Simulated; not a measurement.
SbSI (space group Pnma)

```
CELL_PARAMETERS angstrom
      8.88361     0.00000     0.00000
      0.00000     4.10999     0.00000
      0.00000     0.00000    10.49392
ATOMIC_POSITIONS crystal
  Sb 0.60741 0.75000 0.37550
  Sb 0.39259 0.25000 0.62450
  Sb 0.89259 0.25000 0.87550
  Sb 0.10741 0.75000 0.12450
  S  0.84798 0.75000 0.03960
  S  0.15202 0.25000 0.96040
  S  0.65202 0.25000 0.53960
  S  0.34798 0.75000 0.46040
  I  0.01545 0.75000 0.67837
  I  0.98455 0.25000 0.32163
  I  0.48455 0.25000 0.17837
  I  0.51545 0.75000 0.82163
```

This relaxed cell (volume V₀) is scaled evenly in all directions, its shape held. The atoms relax within the cell's symmetry.

These are r2SCAN (plane waves to 500 eV, PAW, scalar-relativistic) values and carry that method's errors. k mesh 3×7×3 (Γ-centred), Fermi-Dirac smearing 0.05 eV. Energies are smeared free energies. Stress and pressure are positive under compression. With the shape held, the modulus is that of even scaling; a crystal free to change shape is softer. SbSI was relaxed with its symmetry unable to fall. Spin-orbit coupling is left out, though I and Sb are heavy. ΔE is measured from the relaxed starting cell.

```csv
V (Å³/atom),ΔE (meV/atom)
30.013,withheld
30.492,3.6
30.971,1.5
31.450,0.4
31.929,0.0
32.408,0.3
32.887,1.3
33.366,2.8
33.845,4.8
```

Q: Fit a third-order Birch-Murnaghan form (E₀, V₀, B₀, B₀′ free) to the given rows and predict ΔE at V = 30.013.

A: Least squares on the 8 given rows: ΔE = E₀ + (9V₀B₀/16)·y²·[2 + (B₀′ − 4)y], y = (V₀/V)^(2/3) − 1, with V₀ = 31.933 Å³/atom, B₀ = 15.70 GPa (160.2 GPa = 1 eV/Å³; the term in eV is multiplied by 1000), B₀′ = 6.95, E₀ = -0.01 meV/atom; root-mean-square residual 0.02 meV/atom. At 30.013 the fit gives 6.7 meV/atom; the calculation gives 6.7 meV/atom, the same to the digits shown. For the pressure the fit gives 1.21 GPa against the computed 1.22 GPa.

(A scan under strain: stresses follow from slopes of the energy per volume, elastic moduli from its curvatures.)
